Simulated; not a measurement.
## Nb3Ga: reading a single point

```yaml
crystal:
  lattice:
    - [5.01237, 0.00000, 0.00000]
    - [0.00000, 5.01237, 0.00000]
    - [0.00000, 0.00000, 5.01237]
  atoms:
    - { symbol: Nb, position: [0.25000, 0.00000, 0.50000] }
    - { symbol: Nb, position: [0.50000, 0.75000, 0.00000] }
    - { symbol: Nb, position: [0.75000, 0.00000, 0.50000] }
    - { symbol: Nb, position: [0.50000, 0.25000, 0.00000] }
    - { symbol: Nb, position: [0.00000, 0.50000, 0.75000] }
    - { symbol: Nb, position: [0.00000, 0.50000, 0.25000] }
    - { symbol: Ga, position: [0.00000, 0.00000, 0.00000] }
    - { symbol: Ga, position: [0.50000, 0.50000, 0.50000] }
```

The numbers come from plane-wave PAW DFT: r2SCAN, no spin polarisation, 500 eV, 7×7×7 Γ-centred k points, fermi-dirac occupations (width 0.1 eV). Nothing was relaxed.

**Electronic structure.** It is a metal, with about 9.4 states/eV a cell as the mean within 0.25 eV of the Fermi level, mostly Nb d (84 %).
**Charges.** Bader charges in e: Nb +0.29, Ga -0.88. In the mean Nb gives up most and Ga takes most.
**Stress.** The pressure is 18.4 GPa (compression positive), so with the atoms held at these fractions the cell would first expand.
**Formation energy.** -0.16 eV an atom against the elements' usual phases (free molecules for gases, crystals otherwise, with no correction for O₂ or N₂), so it is bound against them; other compounds may still compete. Relaxing would lower it.
**Contacts.** Nb–Nb at 2.51 Å: least valence density 0.54 e/Å³ and ELF 0.28 there. Nb–Ga at 2.80 Å: least valence density 0.26 e/Å³ and ELF 0.24 there. These are pseudo-fields; inside the PAW spheres they differ from the all-electron ones.

Origin: a known structure type with other elements, at an estimated volume, so it need not be a known compound. Caveats: many states at the Fermi level without spin polarisation, so a magnetic state may lie lower; atoms or cell far from equilibrium.

Timing: the run behind this (8 atoms in its input) took 1.7 min (wall time) on one thread of Intel Xeon Platinum 8375C (Ice Lake). Launch command: `dft run input.yaml --threads 1 --pin off --max-ram 2560MiB --backend cpu --events-out ev --progress --plain --runs-dir out`. The host was shared with other jobs. The program was a development build.
